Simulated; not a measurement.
Relaxed FeCo (CsCl type):

```xyz
4
Lattice="5.6007 0.0000 0.0000 0.0000 2.8003 0.0000 0.0000 0.0000 2.8003" Properties=species:S:1:pos:R:3 pbc="T T T"
Fe     0.0000     0.0000     0.0000
Fe     2.8003     0.0000     0.0000
Co     1.4002     1.4002     1.4002
Co     4.2005     1.4002     1.4002
```

In this cell atom 3 (Co, nearest neighbour Fe at 2.425 Å; its periodic images, 2.8 Å or more away, move with it) is moved by s along Cartesian [110], unit vector (0.707, 0.707, 0.000); all other atoms and the cell stay fixed.

Level of theory: PBEsol (plane waves to 420 eV, PAW, scalar-relativistic). k mesh 7×13×13 (Γ-centred), Fermi-Dirac smearing 0.05 eV. E stands for the smeared free energy. With partly filled bands, energies and forces of such displacements shift with the k mesh and the smearing. FeCo was relaxed with its symmetry unable to fall. Relaxed FeCo ends ferromagnetic. The magnetic order is the one the run started from; other orders were not tried. ΔE is measured from the undisplaced structure. The last digit holds for this mesh only.

| s (Å) | ΔE (meV/cell) |
|---|---|
| -0.490 | 1228.4 |
| -0.392 | withheld |
| -0.294 | 411.0 |
| -0.196 | 177.4 |
| -0.098 | 43.7 |
| 0.000 | 0.0 |
| 0.098 | 43.7 |
| 0.196 | 177.4 |
| 0.294 | 411.0 |
| 0.392 | withheld |
| 0.490 | 1228.4 |

Question: Fit an even polynomial form (powers 2, 4, 6) to the given rows and predict ΔE at s = 0.392.

Answer: Least squares on the 9 given rows: ΔE = (4504)·s² + (3097)·s⁴ + (-2280)·s⁶, in meV/cell with s in Å; root-mean-square residual 0.08 meV/cell. At 0.392 the fit gives 757.0 meV/cell; the calculation gives 760.3 meV/cell, so the interpolation is off by -3.3 (-0.4 %). The quadratic term alone would give 692.1 meV/cell.

(For displaced atoms, the force is minus the slope of the energy, and its curvature is a force constant, which sets phonon frequencies.)
